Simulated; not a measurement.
# Property card for GaNi$_{3}$C

GaNi₃C:
```yaml
crystal:
  lattice:
    - [3.78353, 0.00000, 0.00000]
    - [0.00000, 3.78353, 0.00000]
    - [0.00000, 0.00000, 3.78353]
  atoms:
    - { symbol: Ga, position: [0.00000, 0.00000, 0.00000] }
    - { symbol: C, position: [0.50000, 0.50000, 0.50000] }
    - { symbol: Ni, position: [0.00000, 0.50000, 0.50000] }
    - { symbol: Ni, position: [0.50000, 0.50000, 0.00000] }
    - { symbol: Ni, position: [0.50000, 0.00000, 0.50000] }
```

Space group Pm-3m (No. 221), anti-perovskite; conventional cell a = b = c = 3.784 Å, α = β = γ = 90.00°.

Method: PBE (plane waves, PAW). The cell and atoms are relaxed at this level. Other levels are named where they apply.

### Cell and energy

* **Volume per atom**: 10.83 Å³
* **Density**: 7.90 g/cm³
* **Formation energy from the elements (no fitted shifts)**: -0.072 eV/atom

### Electronic structure

Electronic character: metallic (no gap)
Density of states at the Fermi level: 0.49 states/eV per atom (mean over ±0.08 eV)
Gap with spin–orbit coupling: none (metallic)

### Magnetism

- Magnetic order = non-magnetic (starting moments vanished)

### Mechanics

- Bulk modulus (Birch–Murnaghan fit) = 1970 kbar
- Pressure derivative B′ = 4.6

A made-up cell: these elements were put on the sites of a structure type; the Crystallography Open Database copy checked does not list it. Whether it is the stable phase at ambient conditions was not checked. The PBE relaxation kept the symmetry of its start; whether a distortion lowers the energy is not shown. The workflow began spin-polarised and lost its moments. The references are the lowest solids computed at this level, not always the standard phases. Spin–orbit coupling is left out wherever it is not named.

Potentials: the later of the program's two PAW sets.
